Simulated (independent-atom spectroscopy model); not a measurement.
X-ray reflectivity of Bi₂Se₃ / SrTiO₃

Model calculation of the specular X-ray reflectivity by Parratt recursion with Névot-Croce roughness and Henke factors; no beam divergence or background; θ is the grazing angle of incidence, not 2θ. Photon energy 6930.3 eV; layers from the top.

| layer | density (g/cm³) | thickness (nm) | roughness of its top (nm) |
| --- | --- | --- | --- |
| Bi₂Se₃ | 6.2 | 12.7 | 0.21 |
| SrTiO₃ | 5.12 | substrate | 0.91 |

(θ (°), log₁₀ R): (0.100, -0.03), (0.150, -0.04), (0.200, -0.06), (0.250, -0.08), (0.300, -0.12), (0.350, -0.24), (0.400, -0.69), (0.450, -1.04), (0.500, -1.38), (0.550, -1.67), (0.600, -1.88), (0.650, -2.02), (0.700, -2.14), (0.750, -2.26), (0.800, -2.41), (0.850, -2.56), (0.900, -2.70), (0.950, -2.81), (1.000, -2.89), (1.050, -2.95), (1.100, -3.03), (1.150, -3.12), (1.200, -3.22), (1.250, -3.31), (1.300, -3.40), (1.350, -3.47), (1.400, -3.52), (1.450, -3.57), (1.500, -3.63), (1.550, -3.70), (1.600, -3.77), (1.650, -3.84), (1.700, -3.90), (1.750, -3.96), (1.800, -4.00), (1.850, -4.05), (1.900, -4.10), (1.950, -4.16), (2.000, -4.21), (2.050, -4.27)

The reflectivity stays below one half from 0.4° on. Away from its ends the grid shows no minima deeper than 0.02 in log₁₀ R, and log₁₀ R is -4.3 at 2.05°.
